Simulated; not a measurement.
MgBeS$_{2}$:
Space group P3m1 (No. 156); a = b = 3.682 Å, c = 6.192 Å, α = β = 90.00°, γ = 120.00°

```
atom  site  symmetry       x       y       z
----  ----  --------  ------  ------  ------
Be      1b       3m.  0.3333  0.6667  0.0093
S       1b       3m.  0.3333  0.6667  0.3445
Mg      1c       3m.  0.6667  0.3333  0.5108
S       1c       3m.  0.6667  0.3333  0.9054
```

Relaxed at zero pressure with plane-wave PAW PBEsol.

Q: The volume is raised by 3 % and shape and atoms relax at that volume. What pressure results, and how do the axes share the change?

A: -1.9 GPa; a 1.2 %, b 1.2 %, c 0.7 %; the energy rises by 3 meV/atom.

Q: Give the new structure.

A: 
Space group P3m1 (No. 156); a = 3.725 Å, b = 3.725 Å, c = 6.233 Å, α = 90.00°, β = 90.00°, γ = 120.00°

```json
[
 {"atom": "Be", "site": "1b", "symmetry": "3m.", "x": "0.3333", "y": "0.6667", "z": "0.0100"},
 {"atom": "S", "site": "1b", "symmetry": "3m.", "x": "0.3333", "y": "0.6667", "z": "0.3454"},
 {"atom": "Mg", "site": "1c", "symmetry": "3m.", "x": "0.6667", "y": "0.3333", "z": "0.5093"},
 {"atom": "S", "site": "1c", "symmetry": "3m.", "x": "0.6667", "y": "0.3333", "z": "0.9054"}
]
```

The phase is kept; no other phase was compared at this pressure.

The start of the workflow was typed in or built on a structure type; neither database checked (COD, Materials Project) lists it. Whether it is the stable phase at ambient conditions was not checked. The PBEsol relaxation kept the symmetry of its start; whether a distortion lowers the energy is not shown. The volume moved by 19 % from the start of the relaxation.

Potentials: the earlier of the program's two PAW sets. The files were generated under PBE; for other functionals the program regenerates the frozen cores, and for LDA and PBEsol the local potential too.
